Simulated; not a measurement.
HfSiO4 (I4_1/amd), relaxed with PBE (plane waves, PAW): a = 6.645 Å, b = 6.645 Å, c = 6.014 Å, α = 90.00°, β = 90.00°, γ = 90.00°.

```
Item            Result
--------------  ------
gap (eV)          5.31
ΔH_f (eV/atom)   -3.12
```

Task: The same phase is relaxed and computed with r²SCAN in the same code. What are the cell and these values now?

Result: a = 6.5820 Å, b = 6.5820 Å, c = 5.9716 Å, α = 90.00°, β = 90.00°, γ = 90.00°.

- gap (eV): 6.00
- ΔH_f (eV/atom): -3.42

All cells were relaxed under the symmetry of their starts (and spin orders); stability against distortions was not tested throughout. Rows with no word on spin ran without spin polarisation. Spin–orbit coupling is left out wherever it is not named.

Potentials: the later of the program's two PAW sets.

The program is a plane-wave DFT code.

Formation energies count from the lowest solids of the elements computed at the same level, not from gases.
